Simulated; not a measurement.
ZnS (zinc blende, F-43m) under volume change, PBE in a plane-wave PAW code, scaled uniformly.

| V (Å³/atom) | E − E(relaxed) (meV/atom) | P (GPa) | gap on the k-mesh (eV) |
|---|---|---|---|
| 18.347 | 42.1 | 8.09 | 2.43 |
| 18.952 | 17.7 | 4.94 | 2.28 |
| 19.557 | 4.2 | 2.27 | 2.15 |
| 20.161 | 0.0 | 0.01 | 2.02 |
| 20.766 | ? | ? | ? |
| 21.371 | ? | ? | ? |
| 21.976 | 30.2 | -4.94 | 1.65 |

Complete the blanks.


- 21.371, E − E(relaxed) (meV/atom): 14.1
- 21.371, P (GPa): -3.55
- 21.371, gap on the k-mesh (eV): 1.77
- 20.766, E − E(relaxed) (meV/atom): 3.7
- 20.766, P (GPa): -1.92
- 20.766, gap on the k-mesh (eV): 1.89

What does a third-order Birch–Murnaghan fit give for V₀, B₀ and B′?

V₀ = 20.16 Å³/atom, B₀ = 69.5 GPa, B′ = 4.4.

How does the gap respond to pressure near equilibrium?

dE_g/d ln V ≈ -4.3 eV, so dE_g/dP = −(dE_g/d ln V)/B₀ ≈ 62 meV/GPa (for the gap sampled on this mesh).

Symmetry was held in the PBE relaxation; phonons on a q-mesh show no instability.

Potentials: the later of the program's two PAW sets.
